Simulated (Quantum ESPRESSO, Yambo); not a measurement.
# G0W0 results for MgO$_{2}$H$_{2}$

```xyz
5
Lattice="3.1425 0.0000 0.0000 -1.5712 2.7214 0.0000 0.0000 0.0000 4.6168" Properties=species:S:1:pos:R:3 pbc="T T T"
H      1.5712     0.9071     2.6117
H      0.0000     1.8143     2.0051
O      1.5712     0.9071     3.5753
O      0.0000     1.8143     1.0415
Mg     0.0000     0.0000     0.0000
```

The geometry is that of Materials Project entry mp-30247, symmetrised and not relaxed again.

Starting point: LDA (Quantum ESPRESSO, PseudoDojo norm-conserving, 84 Ry, without SOC). G0W0 in Yambo: 6×6×4 Γ-centred k mesh, bands 2 to 77 and a 8 Ry block in the screening, 77 bands in G with the Bruneval-Gonze terminator, plasmon pole fitted at 27.2 eV.

```yaml
LDA gap along the band path: 4.33 eV
LDA gap between the mesh's edge points (Γ → Γ): 4.33 eV
G0W0 gap between the same points: 7.37 eV
```

```json
[
 {"k point": "Γ", "band": "VB", "E LDA (eV)": "0.00", "E QP (eV)": "-1.67", "shift (eV)": "-1.67", "Z": "0.81"},
 {"k point": "Γ", "band": "CB", "E LDA (eV)": "4.33", "E QP (eV)": "5.70", "shift (eV)": "1.37", "Z": "0.86"},
 {"k point": "A", "band": "VB", "E LDA (eV)": "-0.19", "E QP (eV)": "-1.91", "shift (eV)": "-1.72", "Z": "0.81"},
 {"k point": "A", "band": "CB", "E LDA (eV)": "5.99", "E QP (eV)": "7.59", "shift (eV)": "1.59", "Z": "0.86"}
]
```

Energies count from the LDA valence-band maximum.

Nearest settings tried, and what they do to the gap: 60 bands in W, 60 bands in G: +11 meV; 6 Ry block (73 vectors against 109): -132 meV; 6×6×2 mesh: -19 meV. So the settings aren't converged at that level.

The distance between layers or molecules is the database entry's, not relaxed here. Functionals without dispersion can leave it too large, which widens gaps and weakens the response across layers: the numbers belong to this cell.
